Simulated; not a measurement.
Consider the following.

N:
```cif
data_N4
_chemical_formula_sum 'N4'
_space_group_name_H-M_alt 'P 1'
_space_group_IT_number 1
_cell_length_a 4.47640
_cell_length_b 4.47640
_cell_length_c 5.75897
_cell_angle_alpha 90.000
_cell_angle_beta 90.000
_cell_angle_gamma 90.000
loop_
_space_group_symop_operation_xyz
  'x, y, z'
loop_
_atom_site_label
_atom_site_type_symbol
_atom_site_fract_x
_atom_site_fract_y
_atom_site_fract_z
_atom_site_occupancy
N1 N 0.08686 0.08686 0.00000 1
N2 N 0.58686 0.41314 0.50000 1
N3 N 0.41314 0.58686 0.50000 1
N4 N 0.91314 0.91314 0.00000 1
```

This is the PBEsol-relaxed structure.

Task: All from PBEsol in a plane-wave PAW code, unless another level is named. Estimate the band gap.

Result: 7.41 eV (indirect).

Task: Next, the smallest direct gap on the standard path?

Result: 7.49 eV.

Task: What about the conduction-band minimum?

Result: at Γ.

Task: Give the valence-band maximum.

Result: at A.

Space group P4_2/mnm. The start of the workflow was typed in or built on a structure type; the Crystallography Open Database copy checked does not list it. It is not the usual solid phase (space group No. 205). Symmetry was held in the PBEsol relaxation; its stability against distortions is not shown here. The substance is a gas or liquid at ambient conditions. The volume moved by 44 % from the start of the relaxation. A crystal of weakly bound units computed without a dispersion correction: the cell and the soft elastic constants depend strongly on that.

Potentials: the later of the program's two PAW sets.
